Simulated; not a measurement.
Frozen-phonon scan for SbO2 (space group C2/c)

Starting cell, SbO₂ (space group C2/c):

```xyz
12
Lattice="5.9742 -2.4139 0.0000 5.9742 2.4139 0.0000 -1.4151 0.0000 5.1458" Properties=species:S:1:pos:R:3 pbc="T T T"
Sb     4.9128     1.0767     3.8594
Sb     5.6204    -1.0767     1.2865
Sb     2.9871     1.2069     0.0000
Sb     2.2795    -1.2069     2.5729
O      4.8120     0.4220     0.1630
O      5.7212    -0.4220     4.9828
O      6.4288     0.4220     2.4099
O      4.1044    -0.4220     2.7359
O      8.5202     0.2824     4.2931
O      2.0130    -0.2824     0.8527
O      1.3054     0.2824     3.4256
O      9.2278    -0.2824     1.7202
```

The atoms are displaced by Q × the pattern below (from a DFPT mode at Γ, largest move 1; Q in Å), at fixed cell.

```csv
atom,x,y,z
Sb1,-0.015,0.000,-0.081
Sb2,0.015,0.000,0.081
O5,0.395,0.718,0.573
O6,-0.395,-0.718,-0.573
O7,0.395,-0.718,0.573
O8,-0.395,0.718,-0.573
O9,0.323,0.081,0.108
O10,-0.323,-0.081,-0.108
O11,0.323,-0.081,0.108
O12,-0.323,0.081,-0.108
```

Atoms not listed stay in place.

All values below come from LDA (plane waves to 420 eV, PAW, scalar-relativistic). k mesh 6×6×5 (Γ-centred), Fermi-Dirac smearing 0.05 eV. Energies are smeared free energies. Compression counts positive. SbO2 was relaxed with its symmetry unable to fall. Spin-orbit coupling is left out, though Sb is heavy. This is one of several known forms of SbO2; the measured ambient cells at hand have space group No. 33. ΔE is measured from the undisplaced structure.

```csv
Q (Å),ΔE (meV/cell),−dE/dQ from forces (eV/Å),P (GPa)
-0.180,240.0,2.688,-0.24
-0.150,166.3,2.229,-0.17
-0.120,106.2,1.776,-0.11
-0.090,59.6,1.328,-0.06
-0.060,26.5,0.883,-0.03
-0.030,6.6,0.441,-0.01
0.000,0.0,0.000,0.00
0.030,6.6,-0.441,-0.01
0.060,26.5,-0.883,-0.03
0.090,59.6,-1.328,-0.06
0.120,106.2,-1.776,-0.11
0.150,166.3,-2.229,-0.17
0.180,240.0,-2.688,-0.24
```

Key numbers:

The energy at Q = 0.180 Å is 240.0 meV/cell. Space group of the distorted cell: P-1 (No. 2), lowered from C2/c. Symmetry of the curve: even: the same for both signs. Shape of the curve: a single well with its minimum at or next to zero displacement. Harmonic wavenumber from the curvature (finite differences): 233 cm⁻¹. Wavenumber by perturbation theory (DFPT, on another k mesh): 233 cm⁻¹.

(For displaced atoms, the force is minus the slope of the energy, and its curvature is a force constant, which sets phonon frequencies.)
